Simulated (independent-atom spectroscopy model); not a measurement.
Simulated without chemical shifts from Dirac-Slater cross sections, dipole angular factors and TPP-2M paths; analyser transmission is flat. The TPP-2M gap parameter is set to 0, which shortens the paths if the solid is an insulator. Listed are full shells bound by more than 14 eV, with kinetic energy above 150 eV and area above 1 % of the strongest (a doublet is listed only if both partners pass the cuts on binding and kinetic energy, and then whole if its stronger partner passes 1 %); Auger lines and the 2s levels of N, O and F are left out, and shallow levels are bands in real solids. Conditions: photon energy 1486.7 eV, 45° between source and analyser; density 8.999 g/cm³.

Problem. Which composition gives this spectrum?

```tsv
binding energy (eV)	relative intensity
14.2	9.6
15.9	7.6
29.2	11.5
29.8	7.9
29.9	1.5
38.0	0.68
52.7	21.2
91.3	8.6
120.8	29.0
124.9	15.1
180.1	13.5
211.5	17.8
220.0	12.3
380.7	8.6
438.2	3.4
538.0	2.6
706.8	85.4
719.9	43.8
844.6	29.9
1217.0	100.0
1248.1	48.5
```

In this model the signal per atom, relative to the largest, is 1.00 for the peak at 211.5, 0.938 for the peak at 1217.0, 0.802 for the peak at 706.8.

A. Hf₄Fe₄Ge₇
B. Hf₂Fe₁₂Ge₅
C. HfFe₆Ge₆
D. HfFeGe

Solution. C. Assignments: 14.2 Hf 4f7/2, 15.9 Hf 4f5/2, 29.2 Ge 3d5/2, 29.8 Ge 3d3/2, 29.9 Hf 5p3/2, 38.0 Hf 5p1/2, 52.7 Fe 3p, 91.3 Fe 3s, 120.8 Ge 3p3/2, 124.9 Ge 3p1/2, 180.1 Ge 3s, 211.5 Hf 4d5/2, 220.0 Hf 4d3/2, 380.7 Hf 4p3/2, 438.2 Hf 4p1/2, 538.0 Hf 4s, 706.8 Fe 2p3/2, 719.9 Fe 2p1/2, 844.6 Fe 2s, 1217.0 Ge 2p3/2, 1248.1 Ge 2p1/2. Intensity over signal per atom gives Hf 17.8/1.00 ≈ 18, Ge 100.0/0.938 ≈ 110, Fe 85.4/0.802 ≈ 110, in the ratio 1 : 6 : 6.
